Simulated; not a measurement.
One crystal and one scan (scan of one atom of the cell) at two levels, r2SCAN (plane waves to 500 eV, PAW, scalar-relativistic) and PBE (plane waves to 420 eV, PAW, scalar-relativistic), each from its own relaxed cell and both on a Γ-centred 5×5×5 k-mesh. The cell shown is that of r2SCAN.

Starting cell, CsSnBr₃ (cubic perovskite):

```
CELL_PARAMETERS angstrom
      5.82884     0.00000     0.00000
      0.00000     5.82884     0.00000
      0.00000     0.00000     5.82884
ATOMIC_POSITIONS crystal
  Cs 0.00000 0.00000 0.00000
  Sn 0.50000 0.50000 0.50000
  Br 0.00000 0.50000 0.50000
  Br 0.50000 0.50000 0.00000
  Br 0.50000 0.00000 0.50000
```

In each cell atom 2 (Sn, nearest neighbour Br at 2.914 Å; its periodic images, 5.8 Å or more away, move with it) moves by s·(-1.000, 0.000, 0.000) (towards the nearest neighbour), the rest being held.

E stands for the smeared free energy. CsSnBr3 was placed on the cubic-perovskite prototype, a phase known near and above room temperature; on cooling it distorts to lower symmetry. CsSnBr3 was relaxed with its symmetry unable to fall. (r2SCAN) On this mesh the relaxed cell isn't quite at rest: it carries a pressure of -0.1 GPa (compression positive) at the zero of the scan. Percentages come from the unrounded values. Both scans cover s from -0.290 to 0.290 Å.

Results of r2SCAN:

```
Item                                                                                                                      Result
----------------------------------------------------------------  --------------------------------------------------------------
Lattice constant a (Å)                                                                                                     5.829
Energy at s = 0.290 Å (meV/cell)                                                                                            67.3
Force along the line at s = -0.290 Å (eV/Å)                                                                                0.718
Force constant k = d²E/ds² at s = 0 (finite differences) (eV/Å²)                                                            0.69
Symmetry of the curve                                                                              even: the same for both signs
Shape of the curve                                                a single well with its minimum at or next to zero displacement
```

What does PBE give for the same quantities?


| quantity | PBE | r2SCAN − PBE |
|---|---|---|
| Lattice constant a (Å) | 5.896 | -0.067 (-1.1 %) |
| Energy at s = 0.290 Å (meV/cell) | 59.6 | +7.7 (+13 %) |
| Force along the line at s = -0.290 Å (eV/Å) | 0.630 | +0.088 (+14 %) |
| Force constant k = d²E/ds² at s = 0 (finite differences) (eV/Å²) | 0.63 | +0.06 (+9 %) |

r2SCAN gives the higher value for: energy at s = 0.290 Å; force along the line at s = -0.290 Å; force constant k = d²E/ds² at s = 0. r2SCAN gives the lower value for: lattice constant a. Both give the same symmetry of the curve: even: the same for both signs. Neither level is exact: the differences show how much the result hangs on the functional.

(For displaced atoms, the force is minus the slope of the energy, and its curvature is a force constant, which sets phonon frequencies.)
